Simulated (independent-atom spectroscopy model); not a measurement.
# X-ray reflectivity of SiC / InP

Model calculation of the specular X-ray reflectivity by Parratt recursion with Névot-Croce roughness and Henke factors; no beam divergence or background; θ is the grazing angle of incidence, not 2θ. Photon energy 8047.8 eV; layers from the top.

| layer | density (g/cm³) | thickness (nm) | roughness of its top (nm) |
| --- | --- | --- | --- |
| SiC | 2.83 | 5.48 | 0.58 |
| InP | 4.81 | substrate | 0.46 |

| θ (°) | log₁₀ R |
| --- | --- |
| 0.1 | -0.01 |
| 0.15 | -0.02 |
| 0.2 | -0.03 |
| 0.25 | -0.07 |
| 0.3 | -0.38 |
| 0.35 | -1.33 |
| 0.4 | -2.07 |
| 0.45 | -2.80 |
| 0.5 | -3.27 |
| 0.55 | -3.13 |
| 0.6 | -2.98 |
| 0.65 | -2.91 |
| 0.7 | -2.91 |
| 0.75 | -2.95 |
| 0.8 | -3.03 |
| 0.85 | -3.13 |
| 0.9 | -3.27 |
| 0.95 | -3.43 |
| 1 | -3.62 |
| 1.05 | -3.85 |
| 1.1 | -4.14 |
| 1.15 | -4.48 |
| 1.2 | -4.92 |
| 1.25 | -5.31 |
| 1.3 | -5.27 |
| 1.35 | -5.03 |
| 1.4 | -4.85 |
| 1.45 | -4.75 |
| 1.5 | -4.71 |
| 1.55 | -4.72 |
| 1.6 | -4.76 |
| 1.65 | -4.83 |
| 1.7 | -4.94 |
| 1.75 | -5.08 |
| 1.8 | -5.26 |
| 1.85 | -5.49 |
| 1.9 | -5.78 |
| 1.95 | -6.17 |
| 2 | -6.76 |
| 2.05 | -7.79 |
| 2.1 | -7.13 |
| 2.15 | -6.64 |
| 2.2 | -6.39 |
| 2.25 | -6.27 |
| 2.3 | -6.22 |
| 2.35 | -6.22 |
| 2.4 | -6.26 |
| 2.45 | -6.33 |
| 2.5 | -6.44 |
| 2.55 | -6.58 |
| 2.6 | -6.76 |
| 2.65 | -6.99 |
| 2.7 | -7.27 |
| 2.75 | -7.65 |
| 2.8 | -8.15 |
| 2.85 | -8.63 |
| 2.9 | -8.40 |
| 2.95 | -8.07 |
| 3 | -7.88 |
| 3.05 | -7.78 |

The reflectivity stays below one half from 0.3° on. Away from its ends the grid shows 4 minima deeper than 0.02 in log₁₀ R, and log₁₀ R is -7.8 at 3.05°.
